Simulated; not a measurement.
Unnamed-code input:

Unnamed-code input:
```yaml
crystal:
  lattice:
    - [8.992059618, 0.0, 0.0]
    - [-4.496029809, 7.7873520615, 0.0]
    - [0.0, 0.0, 6.7462010643]
  atoms:
    - { symbol: La, position: [0.0, 0.7710784148, 0.25] }
    - { symbol: La, position: [0.0, 0.2289215852, 0.75] }
    - { symbol: La, position: [0.2289215852, 0.0, 0.75] }
    - { symbol: La, position: [0.7710784148, 0.0, 0.25] }
    - { symbol: La, position: [0.2289215852, 0.2289215852, 0.25] }
    - { symbol: La, position: [0.7710784148, 0.7710784148, 0.75] }
    - { symbol: La, position: [0.6666666667, 0.3333333333, 0.0] }
    - { symbol: La, position: [0.3333333333, 0.6666666667, 0.0] }
    - { symbol: La, position: [0.3333333333, 0.6666666667, 0.5] }
    - { symbol: La, position: [0.6666666667, 0.3333333333, 0.5] }
    - { symbol: Ge, position: [0.0, 0.3976528134, 0.25] }
    - { symbol: Ge, position: [0.0, 0.6023471866, 0.75] }
    - { symbol: Ge, position: [0.6023471866, 0.0, 0.75] }
    - { symbol: Ge, position: [0.3976528134, 0.0, 0.25] }
    - { symbol: Ge, position: [0.6023471866, 0.6023471866, 0.25] }
    - { symbol: Ge, position: [0.3976528134, 0.3976528134, 0.75] }
    - { symbol: O, position: [0.0, 0.0, 0.0] }
    - { symbol: O, position: [0.0, 0.0, 0.5] }
kpoints:
  mp_grid: { grid: [6, 6, 6] }
hamiltonian:
  xc: r2scan
  pseudopotentials: { kind: paw }
scf:
  occupations: { method: gaussian, width: 0.05 }
relax:
  f_tol: 0.01
  max_steps: 60
  cell: { stress_tol: 0.008 }
output: { eigenvalues: true }
```

Output (shortened):

```
Relaxation: its limit of steps is 60 (relax.max_steps)
Pseudopotentials: kind: paw
Pseudopotential: La, paw, valence charge 11
Pseudopotential: Ge, paw, valence charge 14
Pseudopotential: O, paw, valence charge 6
Functional definition: r2SCAN
Crystal: 18 atoms, lattice volume = 472.398 Å³
Basis set: ecut = 500 eV, 12049 PW (Γ), exchange–correlation on 288×288×200 points (64 copies of the dense FFT grid, shifted against one another)
Bands: 124, of which v1, the nominal top of the filled ones, is band 103 counted from 1 (102 counted from 0)
Symmetry: 24 space group operations
Space group: P63/mcm (ITA 193), of the structure as read, at distance tolerance 7.8e-5 Å
k-points: 28 of 216
PAW frozen core: La, regenerated for the run's functional
PAW frozen core: Ge, regenerated for the run's functional
PAW frozen core: O, regenerated for the run's functional
Initial wavefunctions: pseudopotential atomic-orbital guess
Eigensolver: davidson
Functional: x = r2scan, c = r2scan; τ floored in thin density (d = 2e-4 eV/Å³)
all-band conjugate gradients solve this SCF's bands
SCF 1 converged in 10 iterations: F = -89621.486119 eV  dr2 = 2.48e-8
relax step   1: F+E_penalty+E_count = -89621.48611893 eV  Δ(F+E_penalty+E_count) = +0.000e0 eV  max|allowed force component| = 6.560e-3 eV/Å  Δτ_max = 0.0000 Å  P = -0.001 GPa  Ω = 472.398 Å³  (10 SCF iters, dr2 threshold 1.00e-7 eV, accepted)
Crystal: 18 atoms, lattice volume = 472.398 Å³
Initial density: handed on by an earlier stage of this run
Initial wavefunctions: pseudopotential atomic-orbital guess (no wavefunctions were taken with the density)
SCF 2 converged in 8 iterations: F = -89621.486119 eV  dr2 = 9.64e-13
relax step   2: F+E_penalty+E_count = -89621.48611895 eV  Δ(F+E_penalty+E_count) = -1.422e-8 eV  max|allowed force component| = 6.554e-3 eV/Å  Δτ_max = 0.0000 Å  P = -0.001 GPa  Ω = 472.398 Å³  stress off target by 6.43e-3 GPa  SCF on the basis re-selected at …
SCF converged after 8 iterations
Free energy (F): -89621.486119 eV
Harris-Foulkes:  -89621.486119 eV  (|F-HF|=2.91e-11)
Internal energy: -89621.470429 eV  (E = F + TS)
E sigma→0 (E₀):  -89621.478274 eV
Entropy (-TS):   -0.015690 eV (-0.872 meV/atom)
Fermi energy:    11.613273 eV
--- Per-component energies (eV) ---
  E_band       = -1058.797032
  E_kinetic    = 2938.727227
  E_local      = -18327.109333  (includes V_loc(G=0)·N_el)
  E_nonlocal   = 3549.602067
  E_hartree    = 7769.415076
  E_xc         = -1888.043726
  E_vxc        = -2227.299539  (∫ρ·V_xc dr)
  E_paw        = -66896.752999  (= ΣΔE_a)
  E_vpaw       = -2648.789040  (= ΣTr[D̂ρ^β])
  E_aug_tail   = 0.002089  (compensation charges beyond the density's cutoff)
  E_vtau       = 117.239430  (kinetic-family band-sum trace: ∫τ·v_τ [+ j·A + Jᵃ·Aᵃ] dr)
  E_ewald      = -16761.417478
  E_core_change = -5.893352  (= ΣΔE_core)
  E_smearing   = -0.015690  (= −TS)
  E_closure    = 0.000000  (closes the sum)
  Σ components = -89621.486119   (vs F -89621.486119, Δ=0.00e0)
--- Forces (eV/Å), atoms counted from 1 ---
  atom   1  La    -0.00031399     0.00054384     0.00000000
  atom   2  La     0.00031399    -0.00054384     0.00000000
  atom   3  La    -0.00062798     0.00000000     0.00000000
  atom   4  La     0.00062798     0.00000000     0.00000000
  atom   5  La    -0.00031399    -0.00054384     0.00000000
  atom   6  La     0.00031399     0.00054384     0.00000000
  atom   7  La     0.00000000     0.00000000     0.00000000
  atom   8  La     0.00000000     0.00000000     0.00000000
  atom   9  La     0.00000000     0.00000000     0.00000000
  atom  10  La     0.00000000     0.00000000     0.00000000
  atom  11  Ge     0.00327721    -0.00567630     0.00000000
  atom  12  Ge    -0.00327721     0.00567630     0.00000000
  atom  13  Ge     0.00655443     0.00000000     0.00000000
  atom  14  Ge    -0.00655443     0.00000000     0.00000000
  atom  15  Ge     0.00327721     0.00567630     0.00000000
  atom  16  Ge    -0.00327721    -0.00567630     0.00000000
  atom  17  O      0.00000000     0.00000000     0.00000000
  atom  18  O      0.00000000     0.00000000     0.00000000
  max |Σ_I F_I| component: 1.08e-17 eV/Å
--- Stress (GPa, compression-positive) ---
        0.002185       0.000000       0.000000
        0.000000       0.002185       0.000000
        0.000000       0.000000      -0.006430
  P = ⅓ Tr σ = -0.0007 GPa (-0.007 kbar)
  The stress holds the Pulay correction. Without it, at fixed plane waves, as pw.x and ABINIT print it: P = -0.0422 GPa
  The stress includes an estimate of the error left by incomplete SCF convergence (largest component  0.0000 GPa …
--- Band table (eV; the first three rows and the last of 28) ---
  k-point 0: bands = ["-22.5946", "-22.4991", "-22.4628", "-22.4628", "-22.4242", "-22.4242", "-22.3030", "-22.2977", "-22.0871", "-22.0858", "-12.4150", "-12.4150", "-12.4141", "-12.4141", "-12.4137", "-12.4119", "-12.4077", "-12.4077", "-12.4057", …
  k-point 1: bands = ["-22.5881", "-22.5054", "-22.4602", "-22.4602", "-22.4268", "-22.4268", "-22.2889", "-22.2842", "-22.1019", "-22.1009", "-12.4151", "-12.4151", "-12.4144", "-12.4144", "-12.4137", "-12.4122", "-12.4075", "-12.4075", "-12.4052", …
  k-point 2: bands = ["-22.5705", "-22.5228", "-22.4532", "-22.4532", "-22.4339", "-22.4339", "-22.2502", "-22.2470", "-22.1417", "-22.1417", "-12.4153", "-12.4153", "-12.4149", "-12.4149", "-12.4137", "-12.4130", "-12.4068", "-12.4068", "-12.4050", …
  k-point 27: bands = ["-22.5430", "-22.5430", "-22.4460", "-22.4460", "-22.4460", "-22.4460", "-22.1950", "-22.1950", "-22.1950", "-22.1950", "-12.4150", "-12.4150", "-12.4150", "-12.4150", "-12.4140", "-12.4140", "-12.4059", "-12.4059", "-12.4048", …
  band table: 124 of 124 bands, residual norms ≤ 1.0e-3 eV
--- Relaxed structure (1 steps of the walk, 1 accepted, 1 SCFs on fresh bases) ---
  F+E_penalty+E_count = -89621.48611895 eV   max|allowed force component| = 6.554e-3 eV/Å   (the final SCF, on the basis selected at the relaxed cell)
to start a new deck from the relaxed geometry:
  cell:  # Å, volume = 472.3982 Å³
    - [8.992059617981413, 0.0, 0.0]
    - [-4.4960298089907065, 7.787352061516098, 0.0]
    - [0.0, 0.0, 6.7462010643]
  atoms:
    - { symbol: La, position: [5.551115123125783e-17, 0.7710784148000001, 0.25] }
    - { symbol: La, position: [1.3877787807814457e-17, 0.22892158520000003, 0.7500000000000001] }
    - { symbol: La, position: [0.2289215852, 0.0, 0.7500000000000001] }
    - { symbol: La, position: [0.7710784148, 0.0, 0.25] }
    - { symbol: La, position: [0.2289215852, 0.22892158520000003, 0.25] }
    - { symbol: La, position: [0.7710784148000001, 0.7710784148000001, 0.7500000000000001] }
    - { symbol: La, position: [0.6666666666666667, 0.33333333333333337, 0.0] }
    - { symbol: La, position: [0.33333333333333337, 0.6666666666666669, 0.0] }
    - { symbol: La, position: [0.33333333333333337, 0.6666666666666669, 0.5] }
    - { symbol: La, position: [0.6666666666666667, 0.33333333333333337, 0.5] }
    - { symbol: Ge, position: [2.7755575615628914e-17, 0.3976528134000001, 0.25] }
    - { symbol: Ge, position: [1.1102230246251565e-16, 0.6023471866000001, 0.7500000000000001] }
    - { symbol: Ge, position: [0.6023471865999999, 0.0, 0.7500000000000001] }
    - { symbol: Ge, position: [0.3976528134, 0.0, 0.25] }
    - { symbol: Ge, position: [0.6023471866, 0.6023471866000001, 0.25] }
    - { symbol: Ge, position: [0.3976528134, 0.3976528134000001, 0.7500000000000001] }
    - { symbol: O, position: [0.0, 0.0, 0.0] }
    - { symbol: O, position: [0.0, 0.0, 0.5] }
```

Cost: around 9 core-minutes (rough) on shared cores.

Space group P6_3/mcm. The workflow started from a Materials Project entry (that database holds measured and hypothetical structures alike); the Crystallography Open Database copy checked does not list it. Its standing as an ambient phase is unchecked. Symmetry was held in the r²SCAN relaxation; whether a distortion lowers the energy is not shown. Scalar-relativistic: spin–orbit coupling is off unless named, which matters more the heavier the elements.

Potentials: the later of the program's two PAW sets.

The unnamed code is a plane-wave DFT program.
